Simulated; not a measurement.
**TaNi3 (I4/mmm): moments, gap and shell filling against U**

```
Ta Ni
1.0
    -1.81350    1.81350    3.72750
     1.81350   -1.81350    3.72750
     1.81350    1.81350   -3.72750
Ta Ni
1 3
Direct
  0.00000 0.00000 0.00000
  0.75000 0.25000 0.50000
  0.25000 0.75000 0.50000
  0.50000 0.50000 0.00000
```

The source of the geometry is a structure as deposited in COD; atoms and cell stay fixed.

The runs share PBE, 11×11×11 k mesh, Fermi–Dirac smearing of 0.05 eV. PAW means the program on its default frozen-core files; LAPW is all-electron LAPW. Site moments are integrated in spheres about the atoms, whose radii differ between the methods. Start moments of the first PAW run (μB): Ni2 1.5, Ni3 1.5, Ni4 1.5.

The largest moment can sit on different atoms in different rows. U is Dudarev's effective value on Löwdin-orthogonalised free-atom orbitals with fully localised double counting, unless a row says otherwise (a row with U and J takes Liechtenstein's form); the search for lower states is left at its default. Gaps are Kohn–Sham gaps on the k mesh over both spins.

Without U, PAW counts the shell on its file's own orbitals, so that entry can be offset from the others.

```json
{"run": "no U", "largest site moment PAW (μB)": "0.00", "largest site moment LAPW (μB)": "0.00", "gap PAW (eV)": "metal", "gap LAPW (eV)": "metal", "Ni d electrons PAW": "8.87", "electrons LAPW": "8.81", "P PAW (GPa)": "2.4", "P LAPW (GPa)": "2.4"}
{"run": "U = 3 eV on Ni d", "largest site moment PAW (μB)": "0.00", "largest site moment LAPW (μB)": "0.00", "gap PAW (eV)": "metal", "gap LAPW (eV)": "metal", "Ni d electrons PAW": "8.91", "electrons LAPW": "8.91", "P PAW (GPa)": "2.1", "P LAPW (GPa)": "2.3"}
{"run": "U = 6 eV on Ni d", "largest site moment PAW (μB)": "0.00", "largest site moment LAPW (μB)": "0.00", "gap PAW (eV)": "metal", "gap LAPW (eV)": "metal", "Ni d electrons PAW": "9.01", "electrons LAPW": "9.01", "P PAW (GPa)": "2.4", "P LAPW (GPa)": "2.6"}
{"run": "U = 8 eV on Ni d", "largest site moment PAW (μB)": "0.00", "largest site moment LAPW (μB)": "–", "gap PAW (eV)": "metal", "gap LAPW (eV)": "–", "Ni d electrons PAW": "9.07", "electrons LAPW": "–", "P PAW (GPa)": "2.9", "P LAPW (GPa)": "–"}
{"run": "U = 6 eV on Ni d, orbitals not orthogonalised", "largest site moment PAW (μB)": "0.00", "largest site moment LAPW (μB)": "0.00", "gap PAW (eV)": "metal", "gap LAPW (eV)": "metal", "Ni d electrons PAW": "9.25", "electrons LAPW": "9.24", "P PAW (GPa)": "-1.9", "P LAPW (GPa)": "-1.4"}
```

Question: Give the eigenvalues of the occupation matrix of Ni2 d for «U = 6 eV on Ni d, orbitals not orthogonalised» by PAW.

Answer: Majority spin: 0.90, 0.92, 0.93, 0.93, 0.95. Minority spin: 0.90, 0.92, 0.93, 0.93, 0.95.

Spin–orbit coupling is left out although heavy atoms are present. None of this fixes the real material's magnetic order: only patterns that fit the cell were computed, at zero temperature, with a functional that can overstate moments.

Time and hardware: 9 timed runs behind this (inputs of 4 atoms) took 55 s to 9.7 min of wall time each (median 5.8 min), on 2 threads of Arm Neoverse N1. Launch command: `dft run input.yaml --threads 2 --pin off --max-ram 6144MiB --backend cpu --events-out ev --progress --plain --runs-dir out`. The hosts were shared, and the program was a development build.
